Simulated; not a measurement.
A comparison from first-principles data. When a metal or semiconductor film converts to its oxide, the product takes more or less room than the layer it consumed. Under 1 the scale is porous; far over 2 it tends to buckle or spall.

sapphire serves as the reference. A film 2 nm thick converts fully, free to grow only along its normal.

Computed with a plane-wave PAW program. volume per atom: PBEsol, relaxed cell; the element's atomic volume: PBEsol, the element in its room-temperature structure; ΔH_f: PBEsol, 0 K, against the elements in the same set-up, no fitted corrections.

Runs started from generated or typed cells of the structure named: sapphire; IrO2. No claim is made that these are known or stable phases: NbO2 (rutile); WO3 (P2₁/c, mP16). Spin–orbit coupling is left out unless named. ΔH_f counts from the lowest computed solid of each element, oxygen or nitrogen as a molecular crystal: Al (Fm-3m), Ir (Fm-3m), Nb (Im-3m), O (C2/m, antiferromagnetic), Pb (Fm-3m), Sn (I4_1/amd), W (Im-3m).

| crystal | V (Å³/atom) | atoms per host atom | V of the element (Å³/atom) | ΔH_f (eV/atom) |
|---|---|---|---|---|
| SnO2 (rutile) | 12.18 | 3.000 | 26.88 | −1.687 |
| sapphire (α-Al2O3), reference | 8.56 | 2.500 | 16.17 | −3.055 |
| IrO2 (rutile) | 10.51 | 3.000 | 14.05 | −0.841 |
| PbO2 (rutile) | 14.20 | 3.000 | 30.04 | −0.831 |
| NbO2 (rutile) | 11.65 | 3.000 | 17.48 | −2.546 |
| WO3 (P2₁/c, mP16) | 13.84 | 4.000 | 15.69 | −2.155 |

The figures follow from the printed values by these rules: volume per host atom = V × atoms per host atom; ratio = product volume per host atom/element's volume; thickness = start × ratio.

Question: Work out product volume per host atom, Pilling–Bedworth ratio and final thickness for PbO2.

Answer: 
- product volume per host atom: 14.20 × 3.000 = 42.600 Å³
- Pilling–Bedworth ratio: 42.600/30.04 = 1.418
- final thickness: 2 × 1.418 = 2.8 nm

Question: Which order results for Pilling–Bedworth ratio (lowest first)?

Answer: The same steps for every row:

| crystal | product volume per host atom (Å³) | Pilling–Bedworth ratio | final thickness (nm) |
|---|---|---|---|
| SnO2 (rutile) | 36.540 | 1.359 | 2.7 |
| sapphire (α-Al2O3), reference | 21.400 | 1.323 | 2.6 |
| IrO2 (rutile) | 31.530 | 2.244 | 4.5 |
| PbO2 (rutile) | 42.600 | 1.418 | 2.8 |
| NbO2 (rutile) | 34.950 | 1.999 | 4.0 |
| WO3 (P2₁/c, mP16) | 55.360 | 3.528 | 7.1 |

In order of Pilling–Bedworth ratio, lowest first: sapphire (1.323 ± 0.044) ≈ SnO2 (1.359 ± 0.045) ≈ PbO2 (1.418 ± 0.047), NbO2 (rutile) (1.999 ± 0.066), IrO2 (2.244 ± 0.074), WO3 (P2₁/c, mP16) (3.528 ± 0.12). The ± follows from allowances picked for this note (volume per atom 1 %, element's atomic volume 1 %, 3 % for the model), carried to first order and added in quadrature; ≈ joins neighbours closer than their two ± added in quadrature.

Question: How does Pilling–Bedworth ratio go with the element's atomic volume in this set, and what is the usual reason?

Answer: The usual expectation is that Pilling–Bedworth ratio falls with the element's atomic volume (large electropositive atoms shrink sharply as ions, which leaves room for the anions). These rows show that weakly (rank correlation −0.54 over 6 rows); without sapphire it is −0.80.

Under 1: none. From 1 to 2: SnO2, sapphire, PbO2, NbO2 (rutile). Over 2: IrO2, WO3 (P2₁/c, mP16).

Grown layers are often amorphous and less dense than these crystals (thermal SiO2 exceeds the quartz figure). Phases over 50 meV/atom above the lowest one at hand were not drawn (by r²SCAN where it compared them, else by the largest value; a layered or molecular lowest phase counts only with a dispersion term); other phases could lie lower still. Each row is the phase named, which need not be the stable one under ambient conditions. Rows were sampled with a lean to familiar crystals, related or not, whatever their agreement with measurement; tables with many equal figures were not kept. Limits of the draw: ΔH_f under −0.1 eV/atom, no layered crystals; for ΔH_f, runs without a dispersion term, no Mn, and elements whose lowest cell is their usual one. As a rule kept out of such tables: 4f compounds, open-shell compounds run without a Hubbard term, cells found unstable in the tests at hand, cells close to a higher symmetry, and runs set to a pressure or over 12 % in volume from the crystal's fullest run.
